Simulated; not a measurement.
```
CELL_PARAMETERS angstrom
      6.21035     0.00000     0.00000
      0.00000     3.19268     0.00000
      0.00000     0.00000     5.32537
ATOMIC_POSITIONS crystal
  B  0.16200 0.25000 0.39839
  B  0.33800 0.75000 0.89839
  B  0.83800 0.75000 0.60161
  B  0.66200 0.25000 0.10161
  P  0.83857 0.25000 0.39307
  P  0.66143 0.75000 0.89307
  P  0.16143 0.75000 0.60693
  P  0.33857 0.25000 0.10693
```

Question: Compute the reciprocal basis b1, b2, b3 (a_i·b_j = 2π δ_ij).

Answer: rows in 1/Å:
```
1.0117  0.0000  0.0000
0.0000  1.9680  0.0000
0.0000  0.0000  1.1799
```

Zone volume 2.349 Å⁻³.

Question: How many irreducible k-points remain of a Γ-centred 4×8×4 mesh, with time reversal?

Answer: 45 of 128.

Cell and atoms are relaxed ones (LDA, not spin-polarised, no dispersion term). This is a model phase: the elements were set into a structure type, and it need not exist. (spglib and pymatgen; tolerance 0.01 Å.)
